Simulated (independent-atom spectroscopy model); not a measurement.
Model calculation of the refractive index n = 1 − δ + i β from Henke atomic scattering factors, independent atoms; the tables cover 30 eV to 30 keV.

The intended calculation: MgCr₂F₁₂, density 3.235 g/cm³, photon energy 524.9 eV.

Task: This was typed. What does the program do?

```yaml
formula: MgCr2F12
density: -3.235   # g/cm3
photon_energy: 524.9   # eV
```

Result: It refuses the input: density must be positive. The density has a minus sign. The sound input gives δ = 1.495e-03 and β = 1.382e-04.
